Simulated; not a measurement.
## Calculated ³³S NMR of the central transition for MoS₂

Cell: a COD entry, ions relaxed with PBE at fixed cell.

Space group P6_3/mmc (No. 194); a = 3.1400, c = 12.5300 Å, γ = 120.00°.

```
site  Wyckoff  site symmetry       x       y       z
  Mo       2c           -6m2  0.3333  0.6667  0.2500
   S       4f            3m.  0.3333  0.6667  0.6245
```

One atom of each set is listed.

The numbers come from a DFT calculation (PBE, plane waves and PAW, scalar-relativistic, collinear spin, 420 eV cutoff, Γ-centred 16×16×4 k-points, Fermi–Dirac smearing 0.02 eV). Start moments as typed (μB): 2 on each Mo, none on the rest.

³³S has I = 3/2 and Q = -69.40 mb (Pyykkö 2018); at 11.7 T its Larmor frequency is ν₀ = 38.3 MHz. Only the quadrupole interaction is simulated: positions count from each site's isotropic chemical shift, and shift anisotropy, dipolar and J coupling are left out.

(1) Simulate the second-order pattern (static powder, Gaussian broadening 10 kHz) of site S (3 Mo at 2.40 Å).

## Answers

(1) The calculation gives C_Q = 8.69 MHz and η = 0.00, so ν_Q = 4.34 MHz and the centre of gravity lies at -1288 ppm (-49.3 kHz).

| offset (kHz) | height |
| --- | --- |
| -180.2 | 0 |
| -170.9 | 24 |
| -161.6 | 100 |
| -152.3 | 72 |
| -143.0 | 51 |
| -133.7 | 43 |
| -124.4 | 38 |
| -115.1 | 35 |
| -105.7 | 32 |
| -96.4 | 31 |
| -87.1 | 29 |
| -77.8 | 28 |
| -68.5 | 27 |
| -59.2 | 27 |
| -49.9 | 26 |
| -40.6 | 26 |
| -31.3 | 26 |
| -22.0 | 26 |
| -12.7 | 25 |
| -3.4 | 24 |
| 5.9 | 21 |
| 15.2 | 21 |
| 24.5 | 22 |
| 33.9 | 23 |
| 43.2 | 24 |
| 52.5 | 27 |
| 61.8 | 30 |
| 71.1 | 36 |
| 80.4 | 51 |
| 89.7 | 71 |
| 99.0 | 17 |
| 108.3 | 0 |

An axis of threefold or higher order runs through S, so V_zz lies along it and η is zero.

Without spin–orbit coupling (the program notes it for Mo) the gradients can shift by some per cent, and by up to a factor of two, as the program warns. The start moments die out, and the run ends without spin.

Timing: the run behind this (6 atoms in its input) took 40 s (wall time) on one thread of AMD EPYC 9R45 (Zen 5), with a peak memory of 0.9 GiB. The command was `dft run input.yaml --threads 1 --pin off --max-ram 3072MiB --backend cpu --events-out ev --progress --plain --runs-dir out`. The host was shared, and the program was a development build.
